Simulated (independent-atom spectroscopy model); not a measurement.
## Angle-resolved photoemission from 0.51 nm IrO₂ on GaN

Simulated: angle-resolved photoelectron peak ratio of a uniform film on a substrate, with effective attenuation lengths from TPP-2M inelastic mean free paths (nominal band gaps) corrected for elastic scattering by the single-scattering albedo, Dirac-Hartree-Slater cross sections, magic-angle geometry in the dipole approximation. Angles are from the surface normal. Film IrO₂ (10.29 g/cm³) on GaN (6.15 g/cm³), photon energy 1486.7 eV, peaks Ir 4d5/2 (film) and Ga 2p3/2 (substrate).

Attenuation lengths: 1.41 nm for the film peak in the film, 0.622 nm for the substrate peak in the film and 0.707 nm in the substrate.

The ratio is R = R∞·[1 − exp(−d/(L_f cos θ))]/exp(−d/(L_s cos θ)), with L_f and L_s the first two lengths and R∞ = 0.6362 the ratio of the bulk signals, which holds the third.

```csv
emission angle (°),film/substrate ratio
0,0.438
10,0.449
20,0.486
30,0.559
40,0.698
45,0.812
50,0.979
55,1.24
```
